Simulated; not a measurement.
In plane-wave PAW HSE06, InAs in the wurtzite structure (P6_3mc) relaxes to a = 4.312 Å, c = 7.076 Å. In has 4 nearest neighbours from 2.64 Å (tetrahedral); As has 4 nearest neighbours from 2.64 Å (tetrahedral).

It is gapped at this level: 0.40 eV (direct). The valence maximum lies at Γ and the conduction minimum at Γ.

The bulk modulus is 57.7 GPa. Bader charges are In +0.86, As -0.86 e.

The cell is a constructed one: a structure type filled with these elements; the Crystallography Open Database copy checked does not list it. It is not the phase usual at ambient conditions (space group No. 216). The cell was relaxed with HSE06 under the symmetry of its start; whether a distortion lowers the energy is not shown. The hybrid was solved on a coarse mesh, the path and, where they were found, the r²SCAN edge points; its band edges are the extreme levels among these. Spin–orbit coupling is left out wherever it is not named.

Potentials: the later of the program's two PAW sets.
